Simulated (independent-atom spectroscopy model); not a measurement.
Angle-resolved photoemission from 1.4 nm MoS₂ on GaN

Model calculation of the angle-resolved photoelectron peak ratio of a uniform film on a substrate, with effective attenuation lengths from TPP-2M inelastic mean free paths (nominal band gaps) corrected for elastic scattering by the single-scattering albedo, Dirac-Hartree-Slater cross sections, magic-angle geometry in the dipole approximation. Angles are from the surface normal. Film MoS₂ (4.67 g/cm³) on GaN (6.15 g/cm³), photon energy 1486.7 eV, peaks Mo 3p3/2 (film) and Ga 2p3/2 (substrate).

Attenuation lengths: 1.83 nm for the film peak in the film, 0.768 nm for the substrate peak in the film and 0.707 nm in the substrate.

The ratio is R = R∞·[1 − exp(−d/(L_f cos θ))]/exp(−d/(L_s cos θ)), with L_f and L_s the first two lengths and R∞ = 0.2887 the ratio of the bulk signals, which holds the third.

| emission angle (°) | film/substrate ratio |
| --- | --- |
| 0 | 0.957 |
| 10 | 0.994 |
| 20 | 1.12 |
| 30 | 1.39 |
| 40 | 1.97 |
| 45 | 2.52 |
| 50 | 3.43 |
| 55 | 5.11 |
